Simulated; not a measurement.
Here is the system:

ZrTa:
```cif
data_TaZr
_chemical_formula_sum 'Ta1 Zr1'
_space_group_name_H-M_alt 'P 1'
_space_group_IT_number 1
_cell_length_a 3.98984
_cell_length_b 3.98984
_cell_length_c 3.98984
_cell_angle_alpha 60.000
_cell_angle_beta 60.000
_cell_angle_gamma 60.000
loop_
_space_group_symop_operation_xyz
  'x, y, z'
loop_
_atom_site_label
_atom_site_type_symbol
_atom_site_fract_x
_atom_site_fract_y
_atom_site_fract_z
_atom_site_occupancy
Ta1 Ta 0.00000 0.00000 0.00000 1
Zr1 Zr 0.50000 0.50000 0.50000 1
```

This is the r²SCAN-relaxed structure.

Problem. All from DFT-r²SCAN with PAW potentials, unless another level is named. Estimate the bulk modulus (Birch–Murnaghan fit).

Solution. 94.9 GPa.

Problem. And the elastic constants (relaxed ions, GPa)?

Solution. C11 = 159, C12 = 66.1, C44 = -83.0.

Space group Fm-3m (rock salt). The start of the workflow was typed in or built on a structure type; neither database checked (COD, Materials Project) lists it. Whether it is the stable phase at ambient conditions was not checked. The cell was relaxed with r²SCAN under the symmetry of its start. At this level the phase is mechanically unstable. The run is not spin-polarised. Its formation energy is positive at this level, and the cell is hypothetical. As this level gives no gap, shear constants depend on the k-mesh and smearing (Fermi–Dirac, 0.1 eV here). Spin–orbit coupling is left out wherever it is not named.

Potentials: the earlier of the program's two PAW sets. The files were generated under PBE; for other functionals the program regenerates the frozen cores, and for LDA and PBEsol the local potential too.
